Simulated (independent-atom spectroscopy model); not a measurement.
## X-ray reflectivity of ZrO₂ / SrTiO₃

Calculated: specular X-ray reflectivity by Parratt recursion with Névot-Croce roughness and Henke factors; no beam divergence or background; θ is the grazing angle of incidence, not 2θ. Photon energy 17479.3 eV; layers from the top.

| layer | density (g/cm³) | thickness (nm) | roughness of its top (nm) |
| --- | --- | --- | --- |
| ZrO₂ | 4.9 | 5.83 | 0.13 |
| SrTiO₃ | 5.12 | substrate | 0.28 |

(θ (°), log₁₀ R): (0.100, -0.02), (0.150, -0.54), (0.200, -1.68), (0.250, -2.21), (0.300, -2.49), (0.350, -2.71), (0.400, -2.93), (0.450, -3.19), (0.500, -3.47), (0.550, -3.70), (0.600, -3.83), (0.650, -3.91), (0.700, -3.99), (0.750, -4.11), (0.800, -4.27), (0.850, -4.45), (0.900, -4.59), (0.950, -4.67), (1.000, -4.70), (1.050, -4.75), (1.100, -4.84), (1.150, -4.97), (1.200, -5.10), (1.250, -5.21), (1.300, -5.26), (1.350, -5.28), (1.400, -5.33), (1.450, -5.40), (1.500, -5.51), (1.550, -5.61), (1.600, -5.69), (1.650, -5.73), (1.700, -5.76), (1.750, -5.81), (1.800, -5.87), (1.850, -5.96), (1.900, -6.04), (1.950, -6.11), (2.000, -6.15), (2.050, -6.19), (2.100, -6.23), (2.150, -6.29), (2.200, -6.36), (2.250, -6.43), (2.300, -6.49), (2.350, -6.53), (2.400, -6.57), (2.450, -6.62), (2.500, -6.67), (2.550, -6.73)

The reflectivity stays below one half from 0.15° on. Away from its ends the grid shows no minima deeper than 0.02 in log₁₀ R, and log₁₀ R is -6.7 at 2.55°.
